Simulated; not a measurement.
The relaxed structure here is a generated cell of Hf: the first start was made by placing the elements on the sites of a structure type, and the end was not matched to a known phase here, so it may be hypothetical. Known forms of Hf include space group No. 194.

One stationary structure of Hf. Space group Pm-3n (No. 223). These are PBEsol (plane waves to 420 eV, PAW, scalar-relativistic) values and carry that method's errors.

```cif
data_Hf8
_chemical_formula_sum 'Hf8'
_space_group_name_H-M_alt 'Pm-3n'
_space_group_IT_number 223
_space_group_name_Hall '-P 4n 2 3'
_cell_length_a 5.55695
_cell_length_b 5.55695
_cell_length_c 5.55695
_cell_angle_alpha 90.000
_cell_angle_beta 90.000
_cell_angle_gamma 90.000
loop_
_atom_site_label
_atom_site_type_symbol
_atom_site_symmetry_multiplicity
_atom_site_Wyckoff_symbol
_atom_site_fract_x
_atom_site_fract_y
_atom_site_fract_z
_atom_site_occupancy
Hf1 Hf 6 c 0.00000 0.50000 0.25000 1
Hf2 Hf 2 a 0.00000 0.00000 0.00000 1
```

For Hf, the volume per atom is 21.45 Å³ and the band gap comes out as zero (metallic). The density of states at the Fermi level is about 2.3 states/eV/atom (0.05 eV Fermi–Dirac broadening, 9×9×9 k-mesh) and the shortest distances is Hf–Hf 2.78 Å. The k-mesh is 9×9×9.

Band energies at high-symmetry points (eV from the Fermi level; labels of this space group; no spin-orbit coupling), from −5 eV up to 4.8 eV:

| point | energies |
|---|---|
| Γ | -3.28 -3.28 -2.76 -1.65 -1.65 -1.65 -1.03 -1.03 -1.03 -0.79 -0.68 -0.68 -0.68 -0.43 -0.43 -0.43 -0.13 0.12 0.12 1.23 1.23 1.75 1.75 1.75 3.74 3.74 3.97 3.97 3.97 4.08 4.08 4.08 |
| X | -3.02 -3.02 -2.14 -2.14 -1.31 -1.31 -0.97 -0.97 -0.74 -0.74 -0.22 -0.22 -0.05 -0.05 0.14 0.14 0.43 0.43 1.35 1.35 1.41 1.41 2.89 2.89 3.13 3.13 3.45 3.45 4.38 4.38 |
| M | -3.96 -3.91 -3.91 -3.82 -2.75 -2.39 -2.39 -1.29 -0.72 -0.72 -0.43 -0.23 -0.09 -0.09 -0.02 0.03 0.03 0.16 0.16 0.79 1.18 1.55 1.55 2.31 2.63 2.63 2.68 2.99 3.08 4.39 4.42 4.42 4.57 |
| R | -2.97 -2.97 -2.97 -2.97 -2.97 -2.97 -2.79 -2.79 -0.65 -0.65 -0.65 -0.65 0.05 0.05 0.05 0.05 0.05 0.05 0.74 0.74 0.74 0.74 0.74 0.74 3.72 3.72 3.72 3.72 3.72 3.72 |

No spin polarisation in the result.

The run could not lower the symmetry of its start; a shaken copy of this end point relaxes with PBEsol to R3 (No. 146), 0.12 eV/atom lower.
